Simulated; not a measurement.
MgF2 (rutile, P4_2/mnm) at seven volumes, HSE06 (plane waves, PAW), shape and atoms relaxed at each. One row is withheld.

| V (Å³/atom) | P (GPa) | gap on the k-mesh (eV) |
|---|---|---|
| 9.977 | ? | ? |
| 10.306 | 7.16 | 9.85 |
| 10.635 | 3.30 | 9.62 |
| 10.964 | 0.01 | 9.40 |
| 11.292 | -2.75 | 9.19 |
| 11.621 | -5.07 | 9.00 |
| 11.950 | -7.00 | 8.82 |

Task: Fit the shown pressures and predict the withheld one.

Result: P = (3/2)B₀(x^(7/2) − x^(5/2))[1 + (3/4)(B′ − 4)(x − 1)] with x = (V₀/V)^(2/3). Least squares on the six rows gives V₀ = 10.965 Å³/atom, B₀ = 99.9 GPa, B′ = 4.74. At V = 9.977, x = 1.0650 and P = 11.81 GPa. The run itself gave 11.71 GPa.

Task: Do the same for the gap.

Result: A parabola in y = ln(V/V₀) gives E_g = 9.40 + (-7.1)y + (4)y² eV; at y = -0.0944 that is 10.10 eV. The run gave 10.10 eV.

The HSE06 relaxation kept the symmetry of its start.

Potentials: the later of the program's two PAW sets.
